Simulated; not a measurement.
System: Li₂NbF₆, a cell derived from the structure in space group 162 by a strain and random displacements, 9 atoms in the cell.

Level of theory: PBE, plane waves, PAW datasets (generated hard set).

Cutoff 700 eV; k-mesh 3×3×3 Γ-centred; Fermi–Dirac smearing of 0.15 eV; no spin polarisation.

```xyz
9
Lattice="0.0253 0.0214 4.5826 4.9658 0.0196 0.0272 -2.4659 4.4238 0.0063" Properties=species:S:1:pos:R:3:forces:R:3 pbc="T T T" pressure_GPa=-0.60
Nb   -0.2825    1.8277    0.4502   -1.1084   -1.9601   -0.6910
F     1.2973    1.7283    1.6081    0.1776    0.2444    0.0679
F    -1.1461    3.2402    1.6006    0.3345   -0.3410   -0.3248
F     3.8376    0.3321    1.6162    0.2540    0.4520   -0.4443
F     0.5731    0.3059    3.8459   -0.4628    0.8331    0.5591
F     3.1051    1.8030    3.7732    0.4511   -0.0010    0.7131
F     0.5205    3.1662    3.8566    0.3286    0.4801   -0.3322
Li    2.1830    0.2681    2.6165   -0.0562    0.1517    0.2817
Li    2.2025    3.2406    2.7064    0.0817    0.1408    0.1705
```

Forces are in eV/Å.

```yaml
Largest_force: 2.355 eV/Å on Nb1
Smearing_term_TS: 43.7 meV/atom
Valence_electrons: 61
Irreducible_k-points: 14
CPU_time: roughly 14 core-seconds on a shared host
```

The stress includes the program's correction for the finite plane-wave basis.

The k-mesh is coarse, so these values belong to this mesh and can lie far from the converged ones. Spin polarisation is left out, and a magnetic state may lie lower.
